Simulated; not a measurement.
According to r²SCAN in a plane-wave PAW code, Li in the 9R (Sm type) structure (R-3m) relaxes to a = 3.095 Å, c = 22.771 Å. Li on 6c has 12 nearest neighbours from 3.10 Å (anticuboctahedral); Li on 3a has 12 nearest neighbours from 3.10 Å (cuboctahedral).

Electronic character: metallic (no gap).

The first step of the workflow began from a Materials Project structure, measured or hypothetical; the Crystallography Open Database files this formula in space group No. 166, but the cells were not matched. It is not the phase usual at ambient conditions (space group No. 229). The cell was relaxed with r²SCAN under the symmetry of its start; its stability against distortions is not shown here. Axis ratios of metals converge slowly with the k-mesh, so a and c are less sure than the volume.

Potentials: the later of the program's two PAW sets.
